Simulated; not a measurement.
LaN:
```cif
data_LaN
_chemical_formula_sum 'N1 La1'
_space_group_name_H-M_alt 'P 1'
_space_group_IT_number 1
_cell_length_a 3.92203
_cell_length_b 3.92203
_cell_length_c 3.92203
_cell_angle_alpha 60.000
_cell_angle_beta 60.000
_cell_angle_gamma 60.000
loop_
_space_group_symop_operation_xyz
  'x, y, z'
loop_
_atom_site_label
_atom_site_type_symbol
_atom_site_fract_x
_atom_site_fract_y
_atom_site_fract_z
_atom_site_occupancy
N1 N 0.25000 0.25000 0.25000 1
La1 La 0.00000 0.00000 0.00000 1
```

Relaxed with PBEsol. PBEsol in a plane-wave PAW code gives a gap of 1.07 eV.

Q: What gap does HSE06 give on the same cell (PAW)?

A: 2.20 eV, 1.13 eV more. The hybrid was solved on a coarser mesh and at special points; its gap is the smallest among all of these.

```
k  v1 PBEsol  c1 PBEsol  v1 HSE06  c1 HSE06
-  ---------  ---------  --------  --------
Γ      -2.08       1.07     -2.31      2.20
X       0.00       2.22       [?]       [?]
L      -0.60       2.51       [?]       [?]
W      -0.29       2.35       [?]       [?]
K      -0.33       2.05       [?]       [?]
```

Q: Top valence (v1) and lowest conduction level (c1) in eV from each method's valence maximum (which need not be a listed point): supply the withheld HSE06 values.

A: 
- X, v1 HSE06: 0.00
- X, c1 HSE06: 3.25
- L, v1 HSE06: -0.66
- L, c1 HSE06: 3.90
- W, v1 HSE06: -0.23
- W, c1 HSE06: 3.30
- K, v1 HSE06: -0.32
- K, c1 HSE06: 3.01

Cost on shared cores: the PBEsol run (SCF on a 9×9×9 mesh, then bands and DOS) around 19 core-seconds (rough), the HSE06 run (SCF on 6×6×6, then a few points) about 2.0 core-minutes (a rough figure); the tasks are unlike.

Space group F-43m (zinc blende). The start of the workflow was typed in or built on a structure type; neither database checked (COD, Materials Project) lists it. COD files the formula under space group No. 225, so this cell is another polymorph or a model. Its standing as an ambient phase is unchecked. The cell was relaxed with PBEsol under the symmetry of its start; phonons on a q-mesh show no instability. Spin–orbit coupling is left out wherever it is not named.

Potentials: the earlier of the program's two PAW sets. The files were generated under PBE; for other functionals the program regenerates the frozen cores, and for LDA and PBEsol the local potential too.
